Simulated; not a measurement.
**PaMn3 (TiAl3-type structure)**

Level of theory: DFT, PBE+U (U_eff = 3 eV on Pa 5f), scalar-relativistic, collinear spin; plane waves to 420 eV with PAW datasets, Γ-centred 10×10×10 mesh, 0.05 eV Gaussian smearing. The datasets are the program's generated set soft_2.

```cif
data_structure
_symmetry_space_group_name_H-M 'P 1'
_symmetry_Int_Tables_number 1
_cell_length_a 5.0412
_cell_length_b 5.0412
_cell_length_c 5.0412
_cell_angle_alpha 133.755
_cell_angle_beta 133.755
_cell_angle_gamma 67.471
_cell_volume 65.72
loop_
_atom_site_label
_atom_site_type_symbol
_atom_site_fract_x
_atom_site_fract_y
_atom_site_fract_z
_atom_site_occupancy
Pa1 Pa 0.00000 0.00000 0.00000 1
Mn1 Mn 0.50000 0.50000 0.00000 1
Mn2 Mn 0.75000 0.25000 0.50000 1
Mn3 Mn 0.25000 0.75000 0.50000 1
```

The start was a prototype's sites filled with these elements, not a measured cell.

Magnetic state: ferrimagnetic, site spin moments Pa -0.45; Mn 2.71, 3.00 μB.

Q: Which orbitals carry the states at the Fermi level, and how many states are there?

A: Within 0.1 eV of it: Mn 3d 63 %, Pa 5f 18 %, Pa 6d 9 % (shares among the projected shells; no valence p shell of Mn is among them; no valence p shell of Pa is among them). The density of states at the Fermi level is about 3.3 states/eV per cell, averaged over 0.3 eV.

Density of states (tetrahedra, averaged over 0.4 eV; states/eV per cell of 4 atoms; energy in eV from the Fermi level):

| E (eV) | DOS |
| --- | --- |
| -6.45 | 0.1 |
| -6.05 | 0.2 |
| -5.65 | 0.3 |
| -5.25 | 0.5 |
| -4.85 | 0.8 |
| -4.45 | 2.2 |
| -4.05 | 2.5 |
| -3.65 | 4.0 |
| -3.25 | 5.1 |
| -2.85 | 5.8 |
| -2.45 | 5.4 |
| -2.05 | 6.9 |
| -1.65 | 10.8 |
| -1.25 | 7.8 |
| -0.85 | 5.7 |
| -0.45 | 4.9 |
| -0.05 | 3.3 |
| 0.35 | 6.2 |
| 0.75 | 5.3 |
| 1.15 | 7.4 |
| 1.55 | 10.2 |
| 1.95 | 14.1 |

With a Hubbard U or exact exchange the result depends on the state in which the open shell ends, and a lower one can't be excluded. No spin–orbit coupling, a notable omission for heavy elements. Site moments are of spin, integrated over atomic spheres. Outside insulating oxides and halides a U of this size tends to overlocalise the f electrons and swell the cell by several per cent or more; the magnetism that it makes in a metal isn't a prediction either.

Time and hardware: the run behind this (4 atoms in its input, 2 SCF iterations) needed 1.8 min on 2 threads (processor not recorded). The program was a development build.
